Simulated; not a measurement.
A starting guess for Ti:

```
CELL_PARAMETERS angstrom
      2.95000     0.00000     0.00000
     -1.47500     2.55477     0.00000
      0.00000     0.00000     4.68460
ATOMIC_POSITIONS crystal
  Ti 0.33333 0.66667 0.75000
  Ti 0.66667 0.33333 0.25000
```

Q: What pressure does plane-wave PAW r²SCAN+D4 find here?

A: -2.8 GPa.

Q: Cell and atoms are relaxed under the start's symmetry. What changes?

A: The volume shrinks by 2.4 % and the energy changes by -4 meV/atom; space group P6_3/mmc. Structure at the end of this first relaxation, on a 13×13×7 k-mesh:
```
CELL_PARAMETERS angstrom
      2.93150     0.00000     0.00000
     -1.46575     2.53875     0.00000
      0.00000     0.00000     4.62782
ATOMIC_POSITIONS crystal
  Ti 0.33333 0.66667 0.75000
  Ti 0.66667 0.33333 0.25000
```

The cell was relaxed with r²SCAN+D4 under the symmetry of its start. No spin polarisation was allowed. The pairwise dispersion correction was not fitted to metals.

Potentials: the later of the program's two PAW sets.
